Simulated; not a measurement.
ScPd3N:
```yaml
crystal:
  lattice:
    - [4.14391, 0.00000, 0.00000]
    - [0.00000, 4.14391, 0.00000]
    - [0.00000, 0.00000, 4.14391]
  atoms:
    - { symbol: Sc, position: [0.00000, 0.00000, 0.00000] }
    - { symbol: Pd, position: [0.00000, 0.50000, 0.50000] }
    - { symbol: Pd, position: [0.50000, 0.00000, 0.50000] }
    - { symbol: Pd, position: [0.50000, 0.50000, 0.00000] }
    - { symbol: N, position: [0.50000, 0.50000, 0.50000] }
```

Relaxed with PBEsol. Special points in fractions of this cell's reciprocal vectors: Γ (0.000, 0.000, 0.000); X (0.000, 0.500, 0.000); M (0.500, 0.500, 0.000); R (0.500, 0.500, 0.500).

Problem. List the band energies nearest the Fermi level at these points for DFT-PBEsol with PAW potentials.

Solution. In eV from the Fermi level; about four levels below and three above (degenerate sets whole), none deeper than 8.9 eV; points with the same levels are listed once.

| k | below | above |
|---|---|---|
| Γ | -1.41 -1.28 -1.28 -1.28 | 1.41 1.41 1.53 |
| X | -2.22 -1.28 -1.08 -1.08 | 0.69 0.69 1.05 |
| M | -1.65 -0.37 -0.37 -0.29 | 0.32 0.94 0.94 |
| R | -1.47 -1.47 -1.47 -0.22 -0.22 -0.22 | 0.19 0.19 0.19 |

Space group Pm-3m (anti-perovskite). The start of the workflow was typed in or built on a structure type; neither database checked (COD, Materials Project) lists it. Its standing as an ambient phase is unchecked. Symmetry was held in the PBEsol relaxation; phonons show weakly imaginary modes. No spin polarisation was allowed. Scalar-relativistic: spin–orbit coupling is off unless named, which matters more the heavier the elements.

Potentials: the earlier of the program's two PAW sets. The files were generated under PBE; for other functionals the program regenerates the frozen cores, and for LDA and PBEsol the local potential too.
